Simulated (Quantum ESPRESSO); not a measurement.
Field gradients of SeO$_{2}$ from the PAW reconstruction of the field gradient on a scalar-relativistic PBE ground state (a modified build of Quantum ESPRESSO, JTH datasets). The input of pw.x:

```
&CONTROL
  calculation = 'scf'
  prefix = 'x'
  pseudo_dir = './pseudo'
  outdir = './out'
  tprnfor = .true.
/
&SYSTEM
  ibrav = 0
  nat = 24
  ntyp = 2
  ecutwfc = 45
  ecutrho = 180
  occupations = 'fixed'
  nbnd = 76
/
&ELECTRONS
  conv_thr = 1e-11
/
ATOMIC_SPECIES
Se 78.971 Se.GGA_PBE-JTH.UPF
O 15.999 O.GGA_PBE-JTH.UPF
CELL_PARAMETERS angstrom
    8.371860000000     0.000000000000     0.000000000000
    0.000000000000     8.371860000000     0.000000000000
    0.000000000000     0.000000000000     5.082600000000
ATOMIC_POSITIONS crystal
Se     0.292590000000     0.364640000000     0.500000000000
Se     0.707410000000     0.635360000000     0.500000000000
Se     0.635360000000     0.292590000000     0.000000000000
Se     0.364640000000     0.707410000000     0.000000000000
Se     0.792590000000     0.135360000000     0.500000000000
Se     0.207410000000     0.864640000000     0.500000000000
Se     0.135360000000     0.207410000000     0.000000000000
Se     0.864640000000     0.792590000000     0.000000000000
O      0.326230000000     0.557240000000     0.500000000000
O      0.673770000000     0.442760000000     0.500000000000
O      0.442760000000     0.326230000000     0.000000000000
O      0.557240000000     0.673770000000     0.000000000000
O      0.826230000000     0.942760000000     0.500000000000
O      0.173770000000     0.057240000000     0.500000000000
O      0.942760000000     0.173770000000     0.000000000000
O      0.057240000000     0.826230000000     0.000000000000
O      0.139090000000     0.360910000000     0.250000000000
O      0.860910000000     0.639090000000     0.750000000000
O      0.639090000000     0.139090000000     0.750000000000
O      0.360910000000     0.860910000000     0.250000000000
O      0.860910000000     0.639090000000     0.250000000000
O      0.139090000000     0.360910000000     0.750000000000
O      0.360910000000     0.860910000000     0.750000000000
O      0.639090000000     0.139090000000     0.250000000000
K_POINTS automatic
3 3 5 0 0 0
```
The cell comes from the Materials Project (a computed structure). It is SeO2 in P4₂/mbc; whether this form has been observed was not checked. Stability against distortions was not tested. Forces on the atoms reach 1.16 eV/Å at this level.

Vzz is the sum of three terms, each taken along its main axis: the smooth valence density, the ions (nucleus and frozen core) with the augmentation charges of all other spheres, and the all-electron minus smooth density in the atom's own sphere. The split hangs on the datasets.  Cores are frozen. Against all-electron runs on small test molecules, this scheme's |Vzz| missed by −2 to +6 % on O. Se had no test against all-electron runs. Where η passes 0.9 the sign of Vzz means little.

```csv
site,smooth valence density,ions and other spheres,own sphere,Vzz (a.u.)
"Se (atoms 1, 2, 3, 4, 5, 6, …)",0.013,-0.117,[?],[?]
"O1 (atoms 9, 10, 11, 12, 13, 14, …)",-0.150,0.520,[?],[?]
```

Fill in the missing entries.


- Se (atoms 1, 2, 3, 4, 5, 6, …), own sphere: -3.753
- Se (atoms 1, 2, 3, 4, 5, 6, …), Vzz (a.u.): -3.856
- O1 (atoms 9, 10, 11, 12, 13, 14, …), own sphere: 1.043
- O1 (atoms 9, 10, 11, 12, 13, 14, …), Vzz (a.u.): 1.413
